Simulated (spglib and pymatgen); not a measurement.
```cif
data_Br4K2Pd
_chemical_formula_sum 'K2 Pd1 Br4'
_space_group_name_H-M_alt 'P4/mmm'
_space_group_IT_number 123
_space_group_name_Hall '-P 4 2'
_cell_length_a 7.43238
_cell_length_b 7.43238
_cell_length_c 4.33208
_cell_angle_alpha 90.000
_cell_angle_beta 90.000
_cell_angle_gamma 90.000
loop_
_atom_site_label
_atom_site_type_symbol
_atom_site_symmetry_multiplicity
_atom_site_Wyckoff_symbol
_atom_site_fract_x
_atom_site_fract_y
_atom_site_fract_z
_atom_site_occupancy
K1 K 2 e 0.00000 0.50000 0.50000 1
Pd1 Pd 1 a 0.00000 0.00000 0.00000 1
Br1 Br 4 j 0.23397 0.23397 0.00000 1
```

**Question.** Decompose the zone-centre vibrations into irreducible representations and say which are IR or Raman active.

**Answer.** Point group 4/mmm, 7 atoms in the primitive cell, 21 modes. Γ = A1g + A2g + B1g + B2g + Eg + 3A2u + B1u + B2u + 5Eu. Acoustic: A2u + Eu. IR active: 2A2u + 4Eu. Raman active: A1g + B1g + B2g + Eg. Silent: A2g + B1u + B2u. (Labels as in phonopy's character tables, standard setting.)

Coordinates from mp-27138 of the Materials Project (computed, not measured). By spglib and pymatgen, symprec 0.01 Å.
